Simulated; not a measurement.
Starting cell, NaNbO3 (cubic perovskite):

```xyz
10
Lattice="7.8885 0.0000 0.0000 3.9443 3.9443 0.0000 3.9443 0.0000 3.9443" Properties=species:S:1:pos:R:3 pbc="T T T"
Na     0.0000     0.0000     0.0000
Na     3.9443     0.0000     0.0000
Nb     9.8606     1.9721     1.9721
Nb     5.9164     1.9721     1.9721
O      7.8885     1.9721     1.9721
O     11.8328     1.9721     1.9721
O      9.8606     1.9721     0.0000
O      5.9164     1.9721     0.0000
O      9.8606     0.0000     1.9721
O      5.9164     0.0000     1.9721
```

The atoms are displaced by Q × the pattern below (from a DFPT mode at R = (0.5, 0.5, 0.5), largest move 1; Q in Å), at fixed cell. It is one choice among 3 degenerate patterns. (q is in reciprocal vectors of the primitive cell; the cell shown is doubled to hold the pattern.)

```csv
atom,x,y,z
Nb3,0.000,0.000,1.000
Nb4,0.000,0.000,-1.000
```

Atoms not listed stay in place.

Calculation: PBEsol (plane waves to 420 eV, PAW, scalar-relativistic). k mesh 8×8×8 (Γ-centred), Fermi-Dirac smearing 0.05 eV. The energy includes the smearing's −TS. Left out: 2 of 13 points, with atoms too close for the PAW data. NaNbO3 is run without spin polarisation. NaNbO3 was relaxed with its symmetry unable to fall. This is a high-temperature form of NaNbO3. ΔE is measured from the undisplaced structure.

| Q (Å) | ΔE (meV/cell) |
|---|---|
| -0.2333 | 2676 |
| -0.1867 | 1659 |
| -0.1400 | 910 |
| -0.0933 | withheld |
| -0.0467 | 98 |
| 0.0000 | 0 |
| 0.0467 | 98 |
| 0.0933 | withheld |
| 0.1400 | 910 |
| 0.1867 | 1659 |
| 0.2333 | 2676 |

### Question
Fit an even polynomial form (powers 2, 4) to the given rows and predict ΔE at Q = 0.0933.

### Answer
Least squares on the 9 given rows: ΔE = (44850)·Q² + (79320)·Q⁴, in meV/cell with Q in Å; root-mean-square residual 0.4 meV/cell. At 0.0933 the fit gives 396 meV/cell; the calculation gives 397 meV/cell, so the interpolation is off by -1 (-0.3 %). The quadratic term alone would give 390 meV/cell.

(A displaced cell: forces are minus the slopes of the energy, force constants its curvatures, and phonons follow from these.)
